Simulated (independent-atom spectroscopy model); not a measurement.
Simulated ion backscattering from a thin film (Rutherford cross sections with L'Ecuyer screening, mean atomic weights, no energy loss or resonances); ideal resolution, and atoms about as light as the ion give no peak. Conditions: 0.3 MeV ¹H ions, scattering angle 170°.

Question: Which composition gives this spectrum?

| energy (keV) | relative intensity |
| --- | --- |
| 233.6 | 13.4 |
| 270.8 | 37.9 |
| 288.4 | 100.0 |

In this model the signal per atom, relative to the largest, is 0.0336 for the peak at 233.6, 0.190 for the peak at 270.8, 1.00 for the peak at 288.4.

A. K₂Ru₂O₅
B. K₂RuO₄
C. KRuO₄
D. KRu₄O₈

Answer: B. Assignments: 233.6 O, 270.8 K, 288.4 Ru. Intensity over signal per atom gives O 13.4/0.0336 ≈ 400, K 37.9/0.190 ≈ 200, Ru 100.0/1.00 ≈ 100, in the ratio 4 : 2 : 1.
